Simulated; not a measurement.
SiC (zinc blende, space group No. 216) at seven volumes, plane-wave PAW HSE06, scaled uniformly. One row is withheld.

```csv
V (Å³/atom),P (GPa),gap on the k-mesh (eV)
9.357,26.22,2.16
9.666,16.19,2.18
9.974,7.51,2.20
10.283,-0.01,2.22
10.591,?,?
10.899,-12.13,2.26
11.208,-16.99,2.27
```

Q: Fit the shown pressures and predict the withheld one.

A: P = (3/2)B₀(x^(7/2) − x^(5/2))[1 + (3/4)(B′ − 4)(x − 1)] with x = (V₀/V)^(2/3). Least squares on the six rows gives V₀ = 10.283 Å³/atom, B₀ = 232 GPa, B′ = 3.80. At V = 10.591, x = 0.9805 and P = -6.47 GPa. The run itself gave -6.50 GPa.

Q: Do the same for the gap.

A: To the digits shown, a straight line in y = ln(V/V₀) is enough: E_g ≈ 2.22 + 0.6y eV; at y = 0.0295 that is 2.24 eV. Gaps to two decimals don't settle the curvature. The run gave 2.24 eV.

Space group F-43m (zinc blende). The cell was relaxed with HSE06 under the symmetry of its start.

Potentials: the later of the program's two PAW sets.
